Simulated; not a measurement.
**How far is this ZrS₃ from the hull?**

Level of theory: DFT PBE, scalar-relativistic, plane waves, PAW. Settings: cutoff 420 eV, Γ-centred meshes spaced at most about 0.3 Å⁻¹, and about 0.25 Å⁻¹ or finer for metals (2π included), Gaussian smearing. No spin polarisation.

The zero of energy is the elements' standard structures at the same level; no fitted shifts are applied.

All energies are static (0 K, no zero-point motion). Weakly bound directions are ill-defined at this level, which has no dispersion term (P2_1/m), and this can change margins and order among such cells. The reference form of S is held partly by dispersion forces, which this level lacks.

The competitors are the elements and 7 reference phases of this chemical system (from databases or known types: Zr2S, Zr3S2, Zr3S4, Zr9S2, ZrS, ZrS2, ZrS3), relaxed at the same level; other known phases may be missing.

The candidate was reached from: random cell.

```cif
data_structure
_symmetry_space_group_name_H-M 'P 1'
_symmetry_Int_Tables_number 1
_cell_length_a 5.9359
_cell_length_b 5.9359
_cell_length_c 3.5414
_cell_angle_alpha 90.000
_cell_angle_beta 90.000
_cell_angle_gamma 120.000
_cell_volume 108.07
loop_
_atom_site_label
_atom_site_type_symbol
_atom_site_fract_x
_atom_site_fract_y
_atom_site_fract_z
_atom_site_occupancy
Zr1 Zr 0.00000 0.00000 0.50000 1
S1 S 0.82210 0.17791 0.00000 1
S2 S 0.82210 0.64419 0.00000 1
S3 S 0.35581 0.17791 0.00000 1
```

Question: Is it stable, and against what?

Answer: Not the lowest form: another structure of the same formula lies lower. Its formation energy is -0.687 eV/atom. The lowest competing phase at this composition is this:

```json
{"phase": "ZrS3", "space group": "P2_1/m (No. 11)", "source": "Materials Project", "share of atoms": "1.0000", "ΔE_f (eV/atom)": "-1.236"}
```

The candidate lies 0.55 eV/atom above this phase. The candidate matches no cell in the subsets of the Crystallography Open Database and the Materials Project at hand. A phase this far over the hull is unlikely to be made.
